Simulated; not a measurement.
A starting guess for SnO$_{2}$:

```yaml
crystal:
  lattice:
    - [4.91886, 0.00000, 0.00000]
    - [0.00000, 4.91886, 0.00000]
    - [0.00000, 0.00000, 3.16777]
  atoms:
    - { symbol: Sn, position: [0.00000, 0.00000, 0.00000] }
    - { symbol: Sn, position: [0.50000, 0.50000, 0.50000] }
    - { symbol: O, position: [0.30496, 0.30496, 0.00000] }
    - { symbol: O, position: [0.80496, 0.19504, 0.50000] }
    - { symbol: O, position: [0.19504, 0.80496, 0.50000] }
    - { symbol: O, position: [0.69504, 0.69504, 0.00000] }
```

Task: What pressure and largest force component does DFT-PBE with PAW potentials find here?

Result: -1.5 GPa and 0.15 eV/Å.

Task: Cell and atoms are relaxed under the start's symmetry. What changes?

Result: The volume shrinks by 1.5 % and the energy changes by -9 meV/atom; space group P4_2/mnm. Structure at the end of this first relaxation, on a coarse k-mesh:
```yaml
crystal:
  lattice:
    - [4.82796, 0.00000, 0.00000]
    - [0.00000, 4.82796, 0.00000]
    - [0.00000, 0.00000, 3.23763]
  atoms:
    - { symbol: Sn, position: [0.00000, 0.00000, 0.00000] }
    - { symbol: Sn, position: [0.50000, 0.50000, 0.50000] }
    - { symbol: O, position: [0.30658, 0.30658, 0.00000] }
    - { symbol: O, position: [0.80658, 0.19342, 0.50000] }
    - { symbol: O, position: [0.19342, 0.80658, 0.50000] }
    - { symbol: O, position: [0.69342, 0.69342, 0.00000] }
```

The PBE relaxation kept the symmetry of its start. Scalar-relativistic: spin–orbit coupling is off unless named, which matters more the heavier the elements.

Potentials: the later of the program's two PAW sets.
